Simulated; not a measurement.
A geometry of GaCo away from equilibrium: step 7 of the relaxation of a generated trial cell of GaCo in the AFLOW prototype AB_tP4_131_c_e (B17, as in PtS). Method: PBE (plane waves to 420 eV, PAW, scalar-relativistic). Γ-centred k-mesh 10×10×8 on the run's cell (coarser than for final values), Fermi–Dirac smearing 0.05 eV.

```xyz
4
Lattice="3.9113 0.0000 0.0000 0.0000 3.9113 0.0000 0.0000 0.0000 4.6851" Properties=species:S:1:pos:R:3 pbc="T T T"
Ga     0.0000     1.9557     0.0000
Ga     1.9557     0.0000     2.3426
Co     0.0000     0.0000     1.1713
Co     0.0000     0.0000     3.5138
```
Spin-polarised start, with parallel moments on Co.

Which atoms carry the largest force, and which way does it point?

No atom: all forces are below 0.005 eV/Å; only the cell is out of equilibrium.

What is the pressure?

+8.2 GPa, compression positive.

How far above the relaxed end point is this geometry?

0.06 eV/atom; the path ends in P4₂/mmc (No. 131) (AFLOW prototype AB_tP4_131_c_e (B17, as in PtS)).

Spin state reached: ferromagnetic (net 0.43 μB/atom), from parallel starting moments; other spin orders were not run from this start.

The run could not lose the symmetry of its start, so the end can be a saddle point.

All atoms sit on sites fixed by symmetry, so only the cell could relax.

The end of the path is a generated cell of GaCo: the first start was made by placing the elements on the sites of a structure type, and the end was not matched to a known phase here, so it may be hypothetical.
